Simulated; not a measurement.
**A decomposition energy, worked out: Zn3BiO**

Theory: DFT PBE, scalar-relativistic, plane waves, PAW. Settings: cutoff 420 eV, Γ-centred meshes spaced at most about 0.3 Å⁻¹, and about 0.25 Å⁻¹ or finer for metals (2π included), Gaussian smearing. No spin polarisation.

The zero of energy is the elements' standard structures at the same level (O₂ as a molecule); no fitted shifts are applied.

Temperature and zero-point effects are left out. These runs have no spin–orbit coupling, which can matter for Bi.

A trial structure of Zn3BiO (reached from: Mn3AgN type (Pm-3m); relaxed: space group Pm-3m (No. 221), a = 4.424 Å) has a formation energy of -0.125 eV/atom. At its composition the lowest mixture among the elements and 11 reference phases computed alike (others may be missing) consists of these:

| phase | source | ΔE_f (eV/atom) |
| --- | --- | --- |
| Zn (solid) | element | -0.004 |
| Bi (solid) | element | -0.002 |
| ZnO (P6_3mc) | COD | -1.424 |

The lowest database cells of Zn (-0.004) and Bi (-0.002) lie slightly below the reference, hence the non-zero entries.

Question: Write the balanced decomposition and find its energy per atom, per formula unit and per mole of formula units.

Answer: Balancing Zn, Bi and O gives Zn3BiO → 2 Zn + Bi + ZnO. The left side holds 5 atoms, and the products take 2/5 (Zn), 1/5 (Bi) and 2/5 (ZnO) of them. The mixture therefore lies at 2/5 × (-0.004) + 1/5 × (-0.002) + 2/5 × (-1.424) = -0.572 eV/atom. The reaction energy is -0.572 − (-0.125) = -0.447 eV/atom. Times 5 atoms that is -2.235 eV per Zn3BiO, and times 96.485 it is -216 kJ per mole of Zn3BiO. Decomposition is downhill, so the trial structure is unstable against this mixture.
